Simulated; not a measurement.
As$_{2}$Pt:
```
As2Pt
1.0
    6.00934     0.00000     0.00000
    0.00000     6.00934     0.00000
    0.00000     0.00000     6.00934
As Pt
8 4
Direct
  0.38395   0.38395   0.38395
  0.61605   0.61605   0.61605
  0.11605   0.61605   0.88395
  0.88395   0.38395   0.11605
  0.88395   0.11605   0.61605
  0.11605   0.88395   0.38395
  0.61605   0.88395   0.11605
  0.38395   0.11605   0.88395
  0.00000   0.00000   0.00000
  0.50000   0.00000   0.50000
  0.50000   0.50000   0.00000
  0.00000   0.50000   0.50000
```

Relaxed with r²SCAN. Special points in fractions of this cell's reciprocal vectors: Γ (0.000, 0.000, 0.000); X (0.000, 0.500, 0.000); M (0.500, 0.500, 0.000); R (0.500, 0.500, 0.500); X1 (0.500, 0.000, 0.000).

**Question.** List the band energies nearest the valence-band maximum at these points for DFT-r²SCAN with PAW potentials.

**Answer.** In eV from the valence-band maximum; about four levels below and three above (degenerate sets whole), none deeper than 8.9 eV; points with the same levels are listed once.

| k | below | above |
|---|---|---|
| Γ | -2.60 -2.60 -2.60 -1.04 -1.04 -1.04 | 0.74 0.74 0.74 |
| X | -1.30 -1.30 -0.96 -0.96 | 1.64 1.64 1.76 1.76 |
| M | -0.61 -0.61 -0.61 -0.61 | 2.05 2.05 2.05 2.05 |
| R | -0.76 -0.76 -0.76 -0.76 | 0.36 0.36 0.36 0.36 |

Space group Pa-3. The cell was relaxed with r²SCAN under the symmetry of its start. No spin polarisation was allowed. Spin–orbit coupling is left out wherever it is not named.

Potentials: the later of the program's two PAW sets.
